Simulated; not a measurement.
Unnamed-code input:

Unnamed-code input:
```yaml
crystal:
  lattice:
    - [1.4631869753, -2.6533466517, 0.0]
    - [1.4631869753, 2.6533466517, 0.0]
    - [0.0, 0.0, 3.247559516]
  atoms:
    - { symbol: B, position: [0.8438556386, 0.1561443614, 0.0898722324] }
    - { symbol: B, position: [0.6561443614, 0.3438556386, 0.5898722324] }
    - { symbol: B, position: [0.3438556386, 0.6561443614, 0.4101277676] }
    - { symbol: B, position: [0.1561443614, 0.8438556386, 0.9101277676] }
kpoints:
  mp_grid: { grid: [16, 16, 13] }
  band_path:
    path:
      - [[0.0, 0.0, 0.0], [-0.5, 0.5, 0.0], [-0.326024168, 0.673975832, 0.0]]  # Γ-Y-C_0
      - [[0.326024168, 0.326024168, 0.0], [0.0, 0.0, 0.0], [0.0, 0.0, 0.5], [0.326024168, 0.326024168, 0.5]]  # Σ_0-Γ-Z-A_0
      - [[-0.326024168, 0.673975832, 0.5], [-0.5, 0.5, 0.5], [-0.5, 0.5, 0.0]]  # E_0-T-Y
      - [[0.0, 0.0, 0.0], [0.0, 0.5, 0.0], [0.0, 0.5, 0.5], [0.0, 0.0, 0.5], [-0.5, 0.5, 0.5]]  # Γ-S-R-Z-T
    npoints: 10
basis: { xc_grid: 2 }
hamiltonian:
  xc: pbesol
  pseudopotentials: { kind: paw }
scf:
  n_extra_bands: 8
  convergence: { dr2_threshold: 0.0000000001 }
  occupations: { method: gaussian, width: 0.05 }
checkpoint: { write: metal.run }
output:
  forces: true
  stress: true
  eigenvalues: true
  cutoff_correction: 700 eV
  dos:
    e_range: [-15.0, 12.0]
    de: 0.05
    nscf_kmesh: { grid: [24, 24, 19] }
    projected: { site_lists: { cell: [B] } }
```

Output (shortened):

```
Pseudopotentials: kind: paw
Pseudopotential: B, paw, valence charge 3
Functional definition: PBEsol
Crystal: 4 atoms, lattice volume = 25.216 Å³
Basis set: ecut = 420 eV, 483 PW (Γ), exchange–correlation on 48×48×48 points (8 copies of the dense FFT grid, shifted against one another)
Bands: 14, of which v1, the nominal top of the filled ones, is band 6 counted from 1 (5 counted from 0)
Symmetry: 8 space group operations
Space group: Cmce (ITA 64), of the structure as read, at distance tolerance 2.9e-5 Å
k-points: 511 of 3328
PAW frozen core: B, regenerated for the run's functional, and the local potential with it
Initial wavefunctions: pseudopotential atomic-orbital guess
Eigensolver: davidson
Functional: x = pbesol(κ = 0.804, μ = 0.12345679012345678), c = pbesol(β = 0.046)
SCF iter   1: F=—  HF=-609.703363 eV  |F-HF|=—  |Δ(HF+E_count)|=         —  Δρ=6.53e-3  dr2=1.39e-2  ethr=1.77e-3  ⟨swp⟩=5.2  Hψ=38778  notcnv=0  defer=488
all-band conjugate gradients solve this SCF's bands
preconditioner: auto → none
SCF iter   2: F=—  HF=-609.699432 eV  |F-HF|=—  |Δ(HF+E_count)|=   3.93e-3  Δρ=3.98e-3  dr2=5.40e-3  ethr=1.16e-4  ⟨swp⟩=1.0  Hψ=11243  notcnv=0  defer=693
SCF iter   3: F=—  HF=-609.696951 eV  |F-HF|=—  |Δ(HF+E_count)|=   2.48e-3  Δρ=2.76e-4  dr2=1.53e-5  ethr=4.50e-5  ⟨swp⟩=2.5  Hψ=9095  notcnv=0  defer=693
SCF iter   4: F=—  HF=-609.696952 eV  |F-HF|=—  |Δ(HF+E_count)|=   1.24e-6  Δρ=4.37e-5  dr2=5.58e-7  ethr=1.27e-7  ⟨swp⟩=2.5  Hψ=9142  notcnv=0  defer=693
SCF iter   5: F=—  HF=-609.696952 eV  |F-HF|=—  |Δ(HF+E_count)|=   4.86e-7  Δρ=4.58e-6  dr2=3.67e-9  ethr=4.65e-9  ⟨swp⟩=2.4  Hψ=8881  notcnv=0  defer=693
SCF iter   6: F=-609.696952 eV  HF=-609.696952 eV  |F-HF|=1.05e-11  |Δ(HF+E_count)|=   1.02e-9  Δρ=6.09e-7  dr2=2.51e-11  ethr=1.00e-12  ⟨swp⟩=8.7  Hψ=32869  notcnv=0
SCF 1 converged in 6 iterations: F = -609.696952 eV  dr2 = 2.51e-11
NSCF: frozen V_eff on 114 k-points
NSCF: frozen V_eff on 1570 k-points
SCF converged after 6 iterations
Free energy (F): -609.696952 eV
Harris-Foulkes:  -609.696952 eV  (|F-HF|=1.05e-11)
Internal energy: -609.696802 eV  (E = F + TS)
E sigma→0 (E₀):  -609.696877 eV
Entropy (-TS):   -0.000150 eV (-0.037 meV/atom)
Estimated correction to a cutoff of 700 eV: -0.006034 eV
Fermi energy:    12.548425 eV
--- Per-component energies (eV) ---
  E_band       = 55.258709
  E_kinetic    = 199.979755
  E_local      = -42.523864  (includes V_loc(G=0)·N_el)
  E_nonlocal   = 45.087015
  E_hartree    = 9.168856
  E_xc         = -129.871138
  E_vxc        = -154.938710  (∫ρ·V_xc dr)
  E_paw        = -301.770368  (= ΣΔE_a)
  E_vpaw       = -10.683179  (= ΣTr[D̂ρ^β])
  E_aug_tail   = -0.000014  (compensation charges beyond the density's cutoff)
  E_ewald      = -389.825887
  E_core_change = 0.058844  (= ΣΔE_core)
  E_smearing   = -0.000150  (= −TS)
  E_closure    =  0.000000  (closes the sum)
  Σ components = -609.696952   (vs F -609.696952, Δ=0.00e0)
  [band-id]    e_kinetic+e_local+e_nonlocal+2·e_hartree+e_vxc+e_vpaw+e_augmentation_tail = 55.258714   (vs E_band 55.258709, Δ=5.23e-6)
--- Forces (eV/Å), atoms counted from 1 ---
  atom   1  B      0.00000000    -0.00080480     0.00040392
  atom   2  B      0.00000000     0.00080480     0.00040392
  atom   3  B      0.00000000    -0.00080480    -0.00040392
  atom   4  B      0.00000000     0.00080480    -0.00040392
  max |Σ_I F_I| component: 1.67e-16 eV/Å
--- Stress (GPa, compression-positive) ---
        0.004836       0.000000       0.000000
        0.000000       0.007906       0.000000
        0.000000       0.000000       0.009693
  P = ⅓ Tr σ = 0.0075 GPa (0.075 kbar)
  The stress holds the Pulay correction. Without it, at fixed plane waves, as pw.x and ABINIT print it: P = -0.3478 GPa
  The stress includes an estimate of the error left by incomplete SCF convergence (largest component  0.0000 GPa; it does not cover the PAW one-centre terms).
--- Band table (eV; the first three rows and the last of 511) ---
  k-point 0: bands = ["-5.3642", "4.5785", "6.6500", "7.9294", "9.0036", "13.0874", "13.4591", "15.0782", "15.1264", "19.5566", "20.9554", "23.3752", "23.4361", "25.2896"]
  k-point 1: bands = ["-5.2982", "3.7632", "7.5103", "7.9990", "9.0593", "13.0704", "13.3859", "15.0310", "15.2450", "19.2953", "20.9495", "23.2553", "23.3637", "24.8687"]
  k-point 2: bands = ["-5.1003", "2.4497", "8.2072", "8.9303", "9.2247", "12.9917", "13.1846", "14.8941", "15.6061", "18.7190", "20.9360", "22.9595", "23.1605", "23.8711"]
  k-point 510: bands = ["-0.0094", "0.7983", "2.7600", "3.6517", "8.1984", "9.1631", "13.3083", "13.4425", "21.5270", "21.8433", "25.3218", "26.4628", "26.5230", "26.6843"]
  band table: 14 of 14 bands, residual norms ≤ 1.0e-3 eV
```

Cost: very roughly 40 core-seconds on shared cores.

The start of the workflow was typed in or built on a structure type; neither database checked (COD, Materials Project) lists it. It is not the phase usual at ambient conditions (space group No. 166). The PBEsol relaxation kept the symmetry of its start; of distortions, only those at the zone centre were tested.

Potentials: the later of the program's two PAW sets.

The unnamed code is a plane-wave DFT program.
